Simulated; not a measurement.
ZnO:
```cif
data_OZn
_chemical_formula_sum 'O1 Zn1'
_space_group_name_H-M_alt 'P 1'
_space_group_IT_number 1
_cell_length_a 3.01566
_cell_length_b 3.01566
_cell_length_c 3.01566
_cell_angle_alpha 60.000
_cell_angle_beta 60.000
_cell_angle_gamma 60.000
loop_
_space_group_symop_operation_xyz
  'x, y, z'
loop_
_atom_site_label
_atom_site_type_symbol
_atom_site_fract_x
_atom_site_fract_y
_atom_site_fract_z
_atom_site_occupancy
O1 O 0.00000 0.00000 0.00000 1
Zn1 Zn 0.50000 0.50000 0.50000 1
```

Relaxed with PBEsol.

Question: Decompose the optical modes at the zone centre into irreducible representations, and say which are infrared and Raman allowed.

Answer: Point group m-3m: Γ_opt = T1u. Infrared: T1u. Raman: none.

Question: Assign frequencies (DFPT, PBEsol in a plane-wave PAW code; without the LO–TO term).

Answer: T1u 232 cm⁻¹.

Space group Fm-3m (rock salt). This is a known high-pressure phase of the composition, computed here at zero pressure and temperature. Symmetry was held in the PBEsol relaxation; phonons on a q-mesh show no instability. The volume moved by 16 % from the start of the relaxation.

Potentials: the later of the program's two PAW sets.
